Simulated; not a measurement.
With r²SCAN (plane waves, PAW), HfS$_{3}$ in the monoclinic phase (P2_1/m; Hf on 2e, S on 2e, S on 2e, S on 2e) relaxes to a = 5.142 Å, b = 3.609 Å, c = 9.224 Å, β = 97.4°. Against the elements it lies at -1.37 eV/atom, with no fitted shifts.

It is gapped at this level: 1.48 eV (indirect).

The first step of the workflow began from a Materials Project structure, measured or hypothetical; the Crystallography Open Database copy checked does not list it. Its standing as an ambient phase is unchecked. Symmetry was held in the r²SCAN relaxation; whether a distortion lowers the energy is not shown. The run is not spin-polarised. A crystal of weakly bound layers computed without a dispersion correction: the cell and the soft elastic constants depend strongly on that. The references are the lowest solids computed at this level, not always the standard phases. Spin–orbit coupling is left out wherever it is not named.

Potentials: the later of the program's two PAW sets.
